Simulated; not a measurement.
Values for one crystal, relaxed and computed with PBEsol (plane waves, PAW); other levels are named.

```yaml
volume_per_atom: 19.03 Å³
electronic_character: metallic (no gap)
Density of states at the Fermi level: 1.0 states/eV per atom (mean over ±0.08 eV)
Formation energy from the elements (no fitted shifts): 0.24 eV/atom
```

Question: Which of these materials gives this?
A) MoW, CsCl type
B) ZrMo, Cmcm (Zr on 4c, Mo on 4c)
C) ZrTa, rock salt
D) AlIr, Cmcm (Al on 4c, Ir on 4c)

Answer: B, ZrMo, Cmcm (Zr on 4c, Mo on 4c)

The start of the workflow was typed in or built on a structure type; neither database checked (COD, Materials Project) lists it. Its standing as an ambient phase is unchecked. The cell was relaxed with PBEsol under the symmetry of its start; whether a distortion lowers the energy is not shown. The run is not spin-polarised. Its formation energy is positive at this level, so the cell may be metastable or incomplete. The references are the lowest solids computed at this level, not always the standard phases. Scalar-relativistic: spin–orbit coupling is off unless named, which matters more the heavier the elements.

Potentials: the earlier of the program's two PAW sets. The files were generated under PBE; for other functionals the program regenerates the frozen cores, and for LDA and PBEsol the local potential too.
